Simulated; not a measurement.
# InSe: ¹¹⁵In nuclear quadrupole resonance

Cell: a computed structure from the Materials Project (it need not be an observed phase) whose atoms were relaxed with PBE, the cell held.

Space group P6_3/mmc (No. 194); a = 4.0417, c = 17.4284 Å, γ = 120.00°.

```
site  Wyckoff  site symmetry       x       y       z
  In       4f            3m.  0.3333  0.6667  0.3306
  Se       4f            3m.  0.3333  0.6667  0.5953
```

One atom of each set is listed.

Level of theory: DFT, PBE, plane waves and PAW, scalar-relativistic, 420 eV cutoff, Γ-centred 9×9×2 k-points, Fermi–Dirac smearing 0.05 eV.

¹¹⁵In: I = 9/2, Q = 772.0 mb (year-2017 value). Static lattice, zero field.

(1) Predict the zero-field ¹¹⁵In lines of each site.

(2) And for ¹¹³In (I = 9/2, Q = 761.0 mb) on In?

Results:

(1) For I = 9/2 and η = 0 the lines are |C_Q|/24 times 1, 2, 3 and 4; η shifts the lowest up most.

| site | atoms | V_zz (10²¹ V/m²) | C_Q (MHz) | η | line frequencies (MHz) |
| --- | --- | --- | --- | --- | --- |
| In | 4 | -10.76 | -201 | 0.00 | 8.37, 16.7, 25.1, 33.5 |

(2) C_Q scales with Q to -198 MHz, with lines at 8.25, 16.5, 24.7, 33.0 MHz.

An axis of threefold or higher order runs through In, so V_zz lies along it and η is zero.

Without spin–orbit coupling (the program notes it for In) the gradients can shift by some per cent, and by up to a factor of two, as the program warns.

The relaxation (3 steps) took 58 s of wall time (58 s of CPU time) and 0.69 GiB at its peak, on 1 thread of Arm Neoverse V2 (aarch64; 8 cores open to the job, memory cap 3.0 GiB, no GPU), a shared host with a load of 0.6 a core.
